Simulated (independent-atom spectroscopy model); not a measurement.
Model calculation of the specular X-ray reflectivity by Parratt recursion with Névot-Croce roughness and Henke factors; no beam divergence or background; θ is the grazing angle of incidence, not 2θ. Photon energy 6930.3 eV (λ = 1.7890 Å).

Question: A film of SrTiO₃ lies on MgO (density 3.58 g/cm³, roughness 0.52 nm). What thickness, density and surface roughness give this curve?

```csv
θ (°),log₁₀ R
0.1,-0.02
0.15,-0.02
0.2,-0.04
0.25,-0.05
0.3,-0.08
0.35,-0.37
0.4,-0.68
0.45,-1.05
0.5,-1.49
0.55,-1.96
0.6,-2.29
0.65,-2.35
0.7,-2.35
0.75,-2.41
0.8,-2.54
0.85,-2.75
0.9,-3.03
0.95,-3.37
1,-3.64
1.05,-3.68
1.1,-3.60
1.15,-3.57
1.2,-3.62
1.25,-3.75
1.3,-3.96
1.35,-4.27
1.4,-4.68
1.45,-4.97
1.5,-4.87
1.55,-4.70
1.6,-4.63
1.65,-4.66
1.7,-4.79
1.75,-5.02
1.8,-5.39
1.85,-5.98
1.9,-6.61
1.95,-6.10
2,-5.78
2.05,-5.66
2.1,-5.67
2.15,-5.79
2.2,-6.02
2.25,-6.39
2.3,-7.05
2.35,-8.19
2.4,-7.18
2.45,-6.78
2.5,-6.65
2.55,-6.64
```

Answer: The curve was made with thickness 11.1 nm, density 5.02 g/cm³ and roughness 0.83 nm. In a fit the fringe spacing fixes the thickness, the fringe contrast, and the critical angle where the film's is the higher one, the density, and the decay at high angle the roughness. Three successive clear minima on this grid, from 1.45° to 2.35°, give λ/(2Δsin θ) ≈ 11 nm without a refraction correction.
